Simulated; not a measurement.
## Gd2MgNi2 with scf.occupations.width, scf.eigensolver.kind, total_charge changed

Computed with a plane-wave PAW code (scalar-relativistic, PAW set soft_2): PBE, collinear spin, 420 eV cutoff, k-mesh 4×4×8. These are the settings of the reference run.

Cell:

```yaml
crystal:
  lattice:
    - [5.24675, -5.24676, 0.00000]
    - [5.24675, 5.24676, 0.00000]
    - [0.00000, 0.00000, 3.77024]
  atoms:
    - { symbol: Gd, position: [0.82740, 0.17260, 0.50000] }
    - { symbol: Gd, position: [0.17260, 0.82740, 0.50000] }
    - { symbol: Gd, position: [0.67260, 0.67260, 0.50000] }
    - { symbol: Gd, position: [0.32740, 0.32740, 0.50000] }
    - { symbol: Mg, position: [0.00000, 0.50000, 0.00000] }
    - { symbol: Mg, position: [0.50000, 0.00000, 0.00000] }
    - { symbol: Ni, position: [0.37972, 0.62028, 0.00000] }
    - { symbol: Ni, position: [0.62028, 0.37972, 0.00000] }
    - { symbol: Ni, position: [0.12028, 0.12028, 0.00000] }
    - { symbol: Ni, position: [0.87972, 0.87972, 0.00000] }
```

The reference run of this cell is solved again as a single point with these keys changed:

| key | reference run | changed run |
| --- | --- | --- |
| scf.occupations.width | 0.05 | 0.15 |
| scf.eigensolver.kind | not typed | davidson |
| total_charge | not typed | -1 |

Question: How far do the results move?

Answer: 

```
               quantity  reference run  changed run
   largest force (eV/Å)           0.00         0.06
   gap on the mesh (eV)           0.00         0.00
moment of the cell (μB)          29.05        28.85
```

It took 24 iterations.

Caveats: the reference run: Gd without a U keeps its half-filled shell, but its 4f levels lie too near the Fermi level; the reference run: open f or d shells may hold a state above the lowest; a single point, atoms not relaxed again.

Timing: of two timed runs behind this (inputs of 10 atoms), the shorter took 1.7 min of wall time and the longer 4.4 min, on 8 threads of Arm Neoverse N1. Of these: PBE cell relaxation, 4.4 min. Launch command: `dft run input.yaml --threads 8 --pin off --max-ram 14336MiB --backend cpu --events-out ev --progress --plain --runs-dir out`. The hosts were shared, so the times are rough. The program was a development build.
